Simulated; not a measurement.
AcAs in the CsCl-type structure

Method: r²SCAN, scalar-relativistic; no spin polarisation; PAW, 600 eV, 10×10×10 k-mesh, Gaussian smearing of 0.05 eV. The datasets are the program's generated set soft_2.

```xyz
2
Lattice="3.8727 0.0000 0.0000 0.0000 3.8727 0.0000 0.0000 0.0000 3.8727" Properties=species:S:1:pos:R:3 pbc="T T T"
Ac    0.0000    0.0000    0.0000
As    1.9364    1.9364    1.9364
```

The structure was built from a prototype; whether the compound forms in it isn't claimed.

Cell and atoms are those of this level's equilibrium.

The cell has space group Pm-3m (read at 0.01 Å). In it the stress is 0.00, 0.00, 0.00, 0.00, 0.00, 0.00 GPa and the largest force component 0.000 eV/Å. Each change below starts from this cell, without further relaxation. Stress is in GPa, positive in compression, in the order xx, yy, zz, yz, xz, xy; energies are counted from the cell above and are free energies with the smearing's entropy, which match forces and stress in a metal.

What happens when atom 1 (Ac) is moved by 0.20 Å along x?

The energy changes by 13.6 meV per cell, and the force on it along the shift is -0.190 eV/Å (−F/u = 0.95 eV/Å²). Stress: 0.02, 0.87, 0.87, 0.00, 0.00, 0.00.
| atom | Fx (eV/Å) | Fy | Fz |
| --- | --- | --- | --- |
| Ac1 | -0.190 | 0.000 | 0.000 |
| As2 | 0.190 | 0.000 | 0.000 |
In a harmonic crystal the energy would rise by −½F·u = ½ × 0.95 × 0.20² eV = 19.0 meV, so the response isn't harmonic at this size, the electronic state shifts or, in a metal, the mesh is too coarse for so small an energy.

What stress follows from an engineering strain of -1 % in xx, atoms carried along?

1.37, 0.29, 0.29, 0.00, 0.00, 0.00 GPa; the energy changes by 2.5 meV per cell.
The change of the stress over the strain gives a clamped-atom stiffness of about 137 GPa for this component, a secant value that lies under the elastic constant in tension and over it in compression, by several per cent for each per cent of strain.
In a harmonic crystal the energy would rise by V(½Cε² − σ₀ε), with σ₀ the stress of the unstrained cell, = 2.5 meV, which matches.

All atoms and the cell are disturbed at random:
```
CELL_PARAMETERS angstrom
3.87934 0.01947 -0.03758
0.01947 3.87425 -0.00809
-0.03758 -0.00809 3.92172
ATOMIC_POSITIONS crystal
Ac 0.99964 0.98681 0.01452
As 0.50036 0.51319 0.48548
```
Give the energy change, the stress and the forces.

8.6 meV per cell; stress 0.14, -0.07, -1.78, -0.28, -0.12, 0.09 GPa.
| atom | Fx (eV/Å) | Fy | Fz |
| --- | --- | --- | --- |
| Ac1 | -0.024 | 0.046 | -0.072 |
| As2 | 0.024 | -0.047 | 0.072 |

These numbers lack spin–orbit coupling.

Time and hardware: 4 timed runs behind this (r2SCAN single point; inputs of 2 atoms) took 26 s to 2.4 min of wall time each, on 2 threads (processor not recorded). The program was a development build.
